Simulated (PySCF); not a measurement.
## Data sheet of CH6ClInO (SMILES CO.[Cl][InH2])

**Molecular properties.** Dipole moment: 3.86 D (M06-2X/def2-TZVP, PySCF) [1]. Dipole moment: 3.62 D (PBE/def2-TZVP, PySCF) [1]. Highest occupied level: -9.11 eV (M06-2X/def2-TZVP, PySCF) [1]. Highest occupied level: -6.58 eV (PBE/def2-TZVP, PySCF) [1]. Mean static polarisability: 66.5 bohr³ (M06-2X/def2-TZVP, PySCF) [1]. Mean static polarisability: 70.9 bohr³ (PBE/def2-TZVP, PySCF) [1]. Orbital gap: 8.83 eV (M06-2X/def2-TZVP, PySCF) [1]. Orbital gap: 5.14 eV (PBE/def2-TZVP, PySCF) [1].

[1] gas phase, geometry PBE0-D3(BJ)/def2-SVP.

Levels differ between rows, so values are not all on one footing.
